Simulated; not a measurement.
**Pt$_{5}$Au: reading a single point**

```xyz
6
Lattice="5.0982 0.0000 0.0000 -2.5491 4.4152 0.0000 0.0000 0.0000 4.1612" Properties=species:S:1:pos:R:3 pbc="T T T"
Pt    2.5491    0.0000    2.0806
Pt    1.2746    2.2076    2.0806
Pt   -1.2746    2.2076    2.0806
Au    0.0000    0.0000    0.0000
Pt   -0.0003    2.9436    0.0000
Pt    2.5488    1.4716    0.0000
```

Method: PBEsol, no spin polarisation; PAW, plane waves to 420 eV, 8×8×8 Γ-centred mesh, fermi-dirac occupations (width 0.1 eV), atoms fixed.

Problem. Which element gives electrons and which takes them?

Solution. Bader charges in e: Pt -0.03, Au +0.17. In the mean Au gives up most and Pt takes most, against the order of Pauling's electronegativities.

Problem. Is the cell too large or too small?

Solution. The pressure is 28.4 GPa (compression positive), so with the atoms held at these fractions the cell would first expand. The principal stresses 20.3, 20.3, 44.4 GPa differ, so its shape would change too.

Problem. Is it stable against the elements?

Solution. 0.46 eV an atom against the elements' usual phases (free molecules for gases, crystals otherwise, with no correction for O₂ or N₂), so at this geometry it isn't bound against them. Relaxing would lower it.

Problem. Is there a gap?

Solution. It is a metal, with about 4.2 states/eV a cell as the mean within 0.25 eV of the Fermi level, mostly Pt d (78 %).

Origin: a known structure type with other elements, at an estimated volume, so it need not be a known compound. Caveats: atoms or cell far from equilibrium.

Run time: the run behind this (6 atoms in its input) took 85 s of wall time on one thread (processor not recorded). The program was a development build.
